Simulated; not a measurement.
# Bi2Se3: field gradients at two levels of theory

Cell: a computed structure from the Materials Project (it need not be an observed phase), its atoms then relaxed with PBE in this cell.

```yaml
crystal:
  lattice:
    - [2.09568, 1.20994, 9.97623]
    - [-2.09568, 1.20994, 9.97623]
    - [0.00000, -2.41989, 9.97623]
  atoms:
    - { symbol: Bi, position: [0.39818, 0.39818, 0.39818] }
    - { symbol: Bi, position: [0.60182, 0.60182, 0.60182] }
    - { symbol: Se, position: [0.00000, 0.00000, 0.00000] }
    - { symbol: Se, position: [0.21632, 0.21632, 0.21632] }
    - { symbol: Se, position: [0.78368, 0.78368, 0.78368] }
```

Sites (sets of like atoms) are named by element and the number of their first atom in this list.

First run. Method: Kohn–Sham DFT, PBE, plane waves and PAW, scalar-relativistic, 420 eV cutoff, Γ-centred 8×8×8 k-points, Fermi–Dirac smearing 0.02 eV.

```
site  atom  V_zz (10²¹ V/m²)     η
  Bi     1              0.36  0.00
 Se3     3              7.04  0.00
 Se4     4             -3.13  0.00
```

Second run. The same atoms and settings, except that the functional is r2SCAN and the cutoff is 500 eV.

**Question.** What does the second run give?

**Answer.** 

```tsv
site	atom	V_zz	η	change of V_zz
Bi	1	1.09	0.00	+0.73
Se3	3	7.02	0.00	-0.02
Se4	4	-3.76	0.00	-0.63
```

The largest change of V_zz is on Bi, from 0.36 to 1.09. In per cent, |V_zz| changes by 0 to +20 on Se (all sites that start above 0.5).

Spin–orbit coupling is left out, which by the program's warning shifts gradients at and beside heavy atoms such as Bi by some per cent, and by up to a factor of two.
For the first run: With a gap of 0.4 eV on this mesh, small gradients can still move by 0.1 × 10²¹ V/m² or more as the k-mesh gets denser.

Run times: of two timed runs behind this (inputs of 5 atoms), the shorter took 8.5 s of wall time and the longer 10 s, on 4 threads of Intel Xeon 6975P-C (Granite Rapids). Launch command: `dft run input.yaml --threads 4 --pin off --max-ram 10240MiB --backend cpu --events-out ev --progress --plain --runs-dir out`. The hosts were shared with other jobs. The program was a development build.
